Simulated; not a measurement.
Q: Name crystals whose computed values (the unnamed program at the PBEsol level (PAW)) fall in these windows: gap (eV) 0.47 to 0.64; electron conductivity mass (mₑ) 0.048 to 0.059.

A: 

```json
[
 {"crystal": "CdSe, wurtzite", "gap (eV)": "0.54", "electron conductivity mass (mₑ)": "0.054"},
 {"crystal": "InP, wurtzite", "gap (eV)": "0.64", "electron conductivity mass (mₑ)": "0.053"},
 {"crystal": "CdSe, P6_3mc (Cd on 2a, Cd on 2b, Se on 2a, Se on 2b)", "gap (eV)": "0.51", "electron conductivity mass (mₑ)": "0.051"},
 {"crystal": "InP, P6_3mc (In on 2b, P on 2b, In on 2a, P on 2a)", "gap (eV)": "0.60", "electron conductivity mass (mₑ)": "0.049"},
 {"crystal": "In2HgTe4, I-4 (In on 2d, In on 2b, Hg on 2a, Te on 8g)", "gap (eV)": "0.50", "electron conductivity mass (mₑ)": "0.057"}
]
```
Others may fit too.

Built on a structure type that need not be the filed one of that space group: CdSe, P6_3mc (Cd on 2a, Cd on 2b, Se on 2a, Se on 2b); InP, P6_3mc (In on 2b, P on 2b, In on 2a, P on 2a). Not the usual ambient phase: InP, wurtzite; CdSe, P6_3mc (Cd on 2a, Cd on 2b, Se on 2a, Se on 2b); InP, P6_3mc (In on 2b, P on 2b, In on 2a, P on 2a). Standing as an ambient phase not checked: In2HgTe4, I-4 (In on 2d, In on 2b, Hg on 2a, Te on 8g). All cells were relaxed under the symmetry of their starts (and spin orders); stability against distortions was not tested throughout. Spin–orbit coupling is left out wherever it is not named.

Potentials: the later of the program's two PAW sets.
